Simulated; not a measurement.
**ZnSe7: a first pass over candidate cells**

The calculation used DFT PBE, scalar-relativistic, plane waves, PAW. The screen uses 420 eV, coarse Γ-centred meshes (up to 0.6 Å⁻¹ on the start cell), Gaussian smearing of 0.2 eV, tolerances of 0.08 eV/Å and 0.8 GPa and 16 steps at most, with the symmetry of each start kept. No spin polarisation. Energies are free energies per atom, good to about 0.1 eV/atom between metallic cells, end volumes are rough, and groups of ends are read at 0.1 Å.

The candidates are structure types from databases with the species swapped, cells proposed by chemical analogy and random cells on Wyckoff sites, with guessed sizes.

| # | made from | sites | V start (Å³/atom) |
| --- | --- | --- | --- |
| 1 | proposed by analogy (Fm-3m) | Zn 4a; Se 24d, 4b | 25.3 |
| 2 | Zn7Tc cell (Fm-3m) | Zn 4a; Se 24d, 4b | 24.8 |
| 3 | proposed by analogy (Pm-3m) | Zn 1a; Se 3d, 3c, 1b | 25.3 |
| 4 | Mg7Al cell (P-6m2) | Zn 1a; Se 3j, 3k, 1f | 33.9 |
| 5 | random sites (Pm-3m) | Zn 1b; Se 3c, 1a, 3d | 32.2 |
| 6 | random sites (Cmmm) | Zn 2b; Se 4j, 8m, 2a | 32.8 |
| 7 | random sites (P4mm) | Zn 1b; Se 4e, 1a, 2c | 25.6 |
| 8 | CaMg7 cell (P-6m2) | Zn 1b; Se 3k, 3j, 1e | 35.4 |
| 9 | random sites (P4/mmm) | Zn 1d; Se 1c, 4n, 2e | 31.1 |
| 10 | random sites (Pm-3m) | Zn 1b; Se 6e, 1a | 29.5 |
| 11 | random sites (P6/mmm) | Zn 1b; Se 4h, 3g | 29.7 |
| 12 | Fe7Co cell (Im-3m) | Zn 2a; Se 6b, 8c | 27.2 |
| 13 | random sites (P6/m) | Zn 1b; Se 6j, 1a | 30.5 |
| 14 | Si7Ge cell (P-43m) | Zn 1a; Se 4e, 3c | 34.5 |
| 15 | proposed by analogy (P3m1) | Zn 1a; Se 1a, 1b, 1b, 1a, 1b, 1c, 1c | 25.3 |
| 16 | random sites (R-3m) | Zn 3a; Se 9d, 6c, 6c | 25.7 |
| 17 | Mg7Sn cell (P-6m2) | Zn 1a; Se 3j, 3k, 1d | 32.3 |
| 18 | random sites (Pm-3m) | Zn 1a; Se 6f, 1b | 25.4 |
| 19 | random sites (I4/mmm) | Zn 2b; Se 4d, 8i, 2a | 30.8 |
| 20 | random sites (R-3m) | Zn 3b; Se 9e, 9d, 3a | 25.6 |
| 21 | random sites (P6/mmm) | Zn 1b; Se 4h, 3f | 31.8 |
| 22 | Mg7Cu cell (P-6m2) | Zn 1e; Se 3j, 3k, 1b | 33.6 |
| 23 | random sites (P-6m2) | Zn 1b; Se 1a, 1c, 3k, 1f, 1e | 31.4 |
| 24 | random sites (Cmmm) | Zn 2d; Se 8m, 4i, 2a | 26.1 |
| 25 | random sites (P3m1) | Zn 1a; Se 3d, 1a, 1c, 1a, 1c | 28.9 |
| 26 | LiPt7 cell (Fm-3m) | Zn 4b; Se 4a, 24d | 25.4 |

**Question.** What does the screen give?

**Answer.** The lowest end has space group P3m1 (No. 156) and 24.7 Å³/atom; only candidate 15 reaches it. The lowest start before relaxing, candidate 15, is that one.

```
 #  E start (eV/atom)  E end (eV/atom)  end group  V end (Å³/atom)       finished  same end as
15               0.18             0.00       P3m1             24.7            yes            -
 5               0.62             0.16      Pm-3m             22.1            yes            -
20               0.46             0.16      Pm-3m             22.1            yes            5
 3               0.24             0.16      Pm-3m             21.8            yes            5
 6               0.71             0.23       Cmmm             22.0            yes            -
 9               1.02             0.25     P4/mmm             44.2            yes            -
16               1.51             0.26       R-3m             45.0            yes            -
24               0.73             0.26       Cmmm             24.5            yes            -
11               0.36             0.29     P6/mmm             34.2            yes            -
22               1.24             0.29      P-6m2             21.9            yes            -
 8               1.35             0.29      P-6m2             21.9            yes           22
 4               1.27             0.29      P-6m2             21.8            yes           22
17               1.17             0.29      P-6m2             21.8            yes           22
25               2.02             0.31       P3m1             36.6  stopped early            -
14               0.36             0.32      P-43m             31.2            yes            -
13               0.55             0.33       P6/m             35.5            yes            -
21               0.47             0.34     P6/mmm             35.2            yes            -
 7               1.53             0.35       P4mm             31.8            yes            -
23               1.11             0.36      P-6m2             27.1            yes            -
19               0.53             0.40     I4/mmm             36.9            yes            -
12               0.77             0.48      Im-3m             20.0            yes            -
 2               0.75             0.64      Fm-3m             20.7            yes            -
 1               0.78             0.64      Fm-3m             20.7            yes            2
26               0.79             0.64      Fm-3m             20.7            yes            2
18               3.78             0.68      Pm-3m             58.6            yes            -
10               2.49             0.68      Pm-3m             59.0            yes           18
```

Energies count from the lowest end; groups are read at 0.1 Å. Cells stopped early, at the step cap or the time limit, are upper bounds. Ends are matched loosely, so a merged end can be a slightly distorted copy, and ends listed apart can be strained forms of one structure.

Weakly bound directions are ill-defined at this level, which has no dispersion term (P3m1, P4/mmm), and this can change margins and order among such cells. The runs shown took about 35 CPU minutes on Intel(R) Xeon(R) Platinum 8375C CPU @ 2.90GHz (Ice Lake), a shared host. Some candidate types were left out of the draw beforehand, so a known form may be missing.
